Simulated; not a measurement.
A: Ti$_{5}$Si$_{3}$ (space group P6_3/mcm), a = b = 7.4035 Å, c = 5.0689 Å, α = β = 90.00°, γ = 120.00°
B: HfO2 (space group Pnma), a = 5.527 Å, b = 3.294 Å, c = 6.453 Å, α = 90.00°, β = 90.00°, γ = 90.00°
C: ZrRh (space group Pnma), a = 6.0551 Å, b = 4.4395 Å, c = 5.2519 Å, α = β = γ = 90.00°
D: hypothetical Ga2O3 (space group P-3m1), a = b = 2.993 Å, c = 6.974 Å, α = β = 90.00°, γ = 120.00°

Scan: energy against volume (even scaling of the relaxed cell, symmetry kept). One method and one kind of scan serve all of them; meshes and ranges differ. All were relaxed with their symmetry unable to fall. Ga2O3 was placed on the given prototype; in this space group it isn't among the measured cells at hand, so it is a hypothetical phase, unless it forms under other conditions; the measured ambient cells at hand have space group No. 12 or 33 or 167. HfO2 is run without spin polarisation. Spin-orbit coupling is left out. This structure of HfO2 comes from the Materials Project and wasn't matched to a measured cell, so whether it has been observed is unchecked; the measured ambient cells at hand have space group No. 14 or 225. Ti5Si3 is run without spin polarisation. ZrRh is run without spin polarisation.

Question: Order them by bulk modulus at fixed cell shape (fitted) (highest first) at the level PBEsol (plane waves to 420 eV, PAW, scalar-relativistic).

Answer: B (255 GPa), C (174 GPa), A (150 GPa), D (115 GPa)

(A scan under strain: stresses follow from slopes of the energy per volume, elastic moduli from its curvatures.)
